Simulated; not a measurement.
TiN (rock salt)

```
TiN
1.0
    0.00000     2.10202     2.10202
    2.10202     0.00000     2.10202
    2.10202     2.10202     0.00000
Ti N
1 1
Direct
  0.00000   0.00000   0.00000
  0.50000   0.50000   0.50000
```

Equation-of-state scan: isotropic scaling of the cell above, V₀ being its volume. Symmetry pins the atoms to their sites.

The numbers are results of PBEsol (plane waves to 420 eV, PAW, scalar-relativistic), not measurements. k mesh 19×19×19 (Γ-centred), Fermi-Dirac smearing 0.05 eV. Energies are smeared free energies. Stress and pressure are positive under compression. The relaxation of TiN began in Pnma and ended in this group. TiN is run without spin polarisation. TiN was relaxed with its symmetry unable to fall. The zero of ΔE is the relaxed starting cell.

```
V (Å³/cell)  ΔE (meV/atom)  P (GPa)
-----------  -------------  -------
15.60                  301     75.6
16.35                  156     50.3
17.09                   64     29.8
17.83                   15     13.4
18.58                    0      0.0
19.32                   13    -10.8
20.06                   49    -19.6
20.80                  103    -26.7
21.55                  171    -32.4
```

Summary:

Pressure at the smallest volume: 75.6 GPa
Energy cost of the largest compression: 301 meV/atom
Energy cost of the largest expansion: 171 meV/atom
Bulk modulus B₀ (third-order Birch-Murnaghan fit): 300 GPa
Pressure derivative B₀′ (fit): 4.2
Equilibrium volume of the fit: 9.29 Å³/atom
Pressure for 5 % compression (fit): 17.1 GPa

(Under strain, the slope of the energy per volume gives the stress and its curvature an elastic modulus.)
